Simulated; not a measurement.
GeSe:
```
CELL_PARAMETERS angstrom
     11.01630     0.00000     0.00000
      0.00000     3.79190     0.00000
      0.00000     0.00000     4.58800
ATOMIC_POSITIONS crystal
  Ge 0.12537 0.25000 0.11771
  Ge 0.87463 0.75000 0.88229
  Ge 0.37463 0.75000 0.61771
  Ge 0.62537 0.25000 0.38229
  Se 0.85119 0.25000 0.51236
  Se 0.14881 0.75000 0.48764
  Se 0.64881 0.75000 0.01236
  Se 0.35119 0.25000 0.98764
```

Relaxed with r²SCAN+D4. Special points in fractions of this cell's reciprocal vectors: Γ (0.000, 0.000, 0.000); X (0.500, 0.000, 0.000); S (0.500, 0.500, 0.000); Y (0.000, 0.500, 0.000); Z (0.000, 0.000, 0.500); U (0.500, 0.000, 0.500); R (0.500, 0.500, 0.500); T (0.000, 0.500, 0.500).

List the band energies nearest the valence-band maximum at these points for DFT-r²SCAN+D4 with PAW potentials.

In eV from the valence-band maximum; about four levels below and three above (degenerate sets whole), none deeper than 8.9 eV; points with the same levels are listed once.

```
k                    below                above
-  -----------------------  -------------------
Γ   -1.51 -0.97 -0.95 0.00       1.07 2.64 2.86
X  -1.74 -1.74 -0.45 -0.45  2.38 2.38 2.67 2.67
S  -1.72 -1.72 -1.72 -1.72  1.75 1.75 1.75 1.75
Y  -1.71 -1.71 -1.34 -1.34  1.35 1.35 1.60 1.60
Z  -1.00 -1.00 -0.39 -0.39  1.64 1.64 2.38 2.38
U  -0.75 -0.75 -0.45 -0.45  1.68 1.68 2.24 2.24
R  -1.49 -1.49 -1.49 -1.49  2.87 2.87 2.87 2.87
T  -2.06 -2.06 -1.50 -1.50  3.14 3.14 3.34 3.34
```

Space group Pnma. The r²SCAN+D4 relaxation kept the symmetry of its start; of distortions, only those at the zone centre were tested. Scalar-relativistic: spin–orbit coupling is off unless named, which matters more the heavier the elements.

Potentials: the later of the program's two PAW sets.
